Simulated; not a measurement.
# Be2RuS4 under compression: one row to predict

It was reached by relaxing an invented guess, and it needn't be the stable form of this composition.

The calculation used DFT PBE, scalar-relativistic, plane waves, PAW. The final run on the 7-atom cell used 420 eV, a Γ-centred 12×12×12 mesh, 0.10 eV smearing and no spin polarisation.

```cif
data_structure
_symmetry_space_group_name_H-M 'P 1'
_symmetry_Int_Tables_number 1
_cell_length_a 13.1490
_cell_length_b 13.1490
_cell_length_c 13.1490
_cell_angle_alpha 15.177
_cell_angle_beta 15.177
_cell_angle_gamma 15.177
_cell_volume 135.73
loop_
_atom_site_label
_atom_site_type_symbol
_atom_site_fract_x
_atom_site_fract_y
_atom_site_fract_z
_atom_site_occupancy
Be1 Be 0.14625 0.14625 0.14625 1
Be2 Be 0.85375 0.85375 0.85375 1
Ru1 Ru 0.00000 0.00000 0.00000 1
S1 S 0.79740 0.79740 0.79740 1
S2 S 0.63416 0.63416 0.63416 1
S3 S 0.20260 0.20260 0.20260 1
S4 S 0.36584 0.36584 0.36584 1
```

The cell was set to several volumes, with shape and atoms relaxed at each where symmetry leaves them free. Pressure is positive in compression, and energies count from the lowest row. No row has a gap on its mesh.

```tsv
row	V (Å³/atom)	P (GPa)	ΔE (meV/atom)
1	17.063	1.31	6.2
2	17.645	?	?
3	18.226	0.37	1.0
4	18.808	0.17	0.2
5	19.390	0.00	0.0
6	19.971	-0.04	0.1
7	20.553	-0.07	0.3
8	21.329	-0.08	0.7
```

Task: Find B = −V·ΔP/ΔV from rows 4 and 6 and from rows 1 and 3, and from the two its slope B′ and its value B0 at zero pressure.

Result: Rows 4 and 6 give −(18.808 + 19.971)/2 × (-0.04 − (0.17))/(19.971 − 18.808) = 3.5 GPa at a mean pressure of 0.07 GPa. Rows 1 and 3 give −(17.063 + 18.226)/2 × (0.37 − (1.31))/(18.226 − 17.063) = 14.3 GPa at a mean pressure of 0.84 GPa. So B′ = (14.3 − 3.5)/(0.84 − (0.07)) = 14.03 and B0 = 3.5 − 14.03 × (0.07) = 2.5 GPa. A third-order Birch–Murnaghan fit to all the energies gives B0 = 3.1 GPa and B′ = 23.2.

Task: Estimate the pressure and energy of row 2.

Result: From row 5, V0 = 19.390 × (1 + (0.00)/2.5) = 19.390 Å³/atom. Murnaghan's form P = (B0/B′)·[(V0/V)^B′ − 1] gives (2.5/14.03) × [(19.390/17.645)^14.03 − 1] = 0.49 GPa; the computed pressure is 0.72 GPa, so the estimate is off by -0.23 GPa. The work of compression from row 3, with the mean of the two pressures, gives ΔE = 1.0 + (0.49 + 0.37)/2 × (18.226 − 17.645)/160.2 × 1000 = 2.6 meV/atom (1 eV/Å³ = 160.2 GPa); the computed value is 2.7 meV/atom.

Weakly bound directions are ill-defined at this level, which has no dispersion term. All volumes keep the k mesh of the relaxed cell. A later test with randomly moved atoms came back to the same energy, though modes that don't fit the test's cell weren't probed.

Timing: 9 of the runs behind this (inputs of 7 atoms; 1 unconverged or failed) lasted 43 s to 2.1 min of wall time each (median 78 s), on one thread of AMD EPYC 9R45 (Zen 5). Of these: PBE fixed-volume relaxation (7 runs), 71 s to 2.1 min each; PBE cell relaxation, 88 s. Launch command: `dft run input.yaml --threads 1 --pin off --max-ram 2560MiB --backend cpu --events-out ev --progress --plain --runs-dir out`. The times give a sense of scale, and aren't a controlled comparison. The hosts were shared, so the times are rough. The program was a development build.
